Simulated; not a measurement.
# Ba3MoN3, one structure, two calculations

Cell: a computed structure from the Materials Project (it need not be an observed phase), taken as it stands.

```cif
data_Ba3MoN3
_symmetry_space_group_name_H-M 'P6_3/m'
_symmetry_Int_Tables_number 176
_cell_length_a 8.5024
_cell_length_b 8.5024
_cell_length_c 5.6347
_cell_angle_alpha 90.000
_cell_angle_beta 90.000
_cell_angle_gamma 120.000
loop_
_atom_site_label
_atom_site_type_symbol
_atom_site_symmetry_multiplicity
_atom_site_Wyckoff_symbol
_atom_site_fract_x
_atom_site_fract_y
_atom_site_fract_z
Ba Ba 6 h 0.9112 0.6413 0.2500
Mo Mo 2 c 0.6667 0.3333 0.7500
N N 6 h 0.8745 0.5618 0.7500
```

One atom of each set is listed.

First run. All values are calculated (DFT, PBE, plane waves and PAW, scalar-relativistic, collinear spin, 420 eV cutoff, Γ-centred 4×4×5 k-points, Fermi–Dirac smearing 0.02 eV), not measured. Start moments as typed (μB): 2 on each Mo, none on the rest.

```
site  V_zz (10²¹ V/m²)     η
  Ba              4.95  0.04
  Mo              27.8  0.00
   N              4.45  0.61
```

Second run. The same atoms and settings, except that the functional is r2SCAN and the cutoff is 500 eV.

Problem. What does the second run give?

Solution. 

| site | V_zz | η | change of V_zz |
| --- | --- | --- | --- |
| Ba | 5.66 | 0.14 | +0.71 |
| Mo | 28.7 | 0.00 | +0.82 |
| N | 4.58 | 0.55 | +0.13 |

The largest change of V_zz is on Mo, from 27.8 to 28.7. In per cent, |V_zz| changes by +14 on Ba, +3 on Mo, +3 on N (all sites that start above 0.5).

Without spin–orbit coupling (the program notes it for Ba and Mo) the gradients can shift by some per cent, and by up to a factor of two, as the program warns. The start moments die out, and the run ends without spin.
For the first run: The largest force is 0.3 eV/Å, so the atoms aren't at the calculated equilibrium and relaxing them would move these values. With a gap of 0.3 eV on this mesh, the gradients can still move by some per cent as the k-mesh gets denser.
For the second run: The largest force is 0.6 eV/Å, so the atoms aren't at the calculated equilibrium and relaxing them would move these values. The program didn't check the stability of this electronic state in full, so a lower one may lie near. With a gap of 0.4 eV on this mesh, the gradients can still move by some per cent as the k-mesh gets denser.

Timing: of two timed runs behind this (inputs of 14 atoms), the shorter needed 2 min of wall time and the longer 4.2 min, on one thread of Arm Neoverse V2. Launch command: `dft run input.yaml --threads 1 --pin off --max-ram 3072MiB --backend cpu --events-out ev --progress --plain --runs-dir out`. The hosts were shared with other jobs. The program was a development build.
